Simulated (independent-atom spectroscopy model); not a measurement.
Hg₆S₄Br₃Cl: X-ray fluorescence

Material: Hg₆S₄Br₃Cl, density 6.392 g/cm³ (from a DFT-relaxed cell). Calculated with the Sherman equation for a thick sample under monochromatic light: primary fluorescence only, ideal detector. Only a fixed set of main lines is modelled (Kα, Kβ; from Sc Lℓ, Lη, Lα, Lβ1-4,6,15, Lγ1-3; from Gd Mα and Mβ, which are rough), and Siegbahn partners within 80 eV are merged at their weighted mean. Lines under 1 keV or 0.3 % are left out.

Conditions: 17.479 keV photons, incidence 90°, take-off 30° from the surface.

```
energy (keV)  assignment  relative intensity  depth (μm)
       2.195    Hg Mα1,2                 2.0        0.65
       2.281       Hg Mβ                 1.3        0.71
       8.722       Hg Lℓ                 4.4         4.0
       9.899      Hg Lα2                11.2         5.0
       9.989      Hg Lα1               100.0         5.1
      10.647       Hg Lη                 1.9         5.7
      11.481      Hg Lβ6                 1.8         6.4
      11.561      Hg Lβ4                 7.0         6.5
      11.824      Hg Lβ1                82.2         6.7
      11.908    Br Kα1,2                72.7         6.8
      11.923   Hg Lβ2,15                27.9         6.8
      11.992      Hg Lβ3                 8.4         6.8
      13.290    Br Kβ1,3                 7.9         4.8
      13.469      Br Kβ2                0.61         4.9
      13.830      Hg Lγ1                11.3         4.6
      14.158      Hg Lγ2                 1.3         4.8
      14.262      Hg Lγ3                 1.4         4.0
```

The depth is the 1/e sampling depth of each line in this geometry.

Task: How do the shares of the listed intensity compare with the atomic fractions?

Result: Hg: 76.3 % of the intensity, 42.9 % of the atoms; Br: 23.7 % of the intensity, 21.4 % of the atoms. Excitation, fluorescence yield and absorption in the matrix differ from line to line. No peak is listed for S, Cl (not excited, outside the range or under the cut).
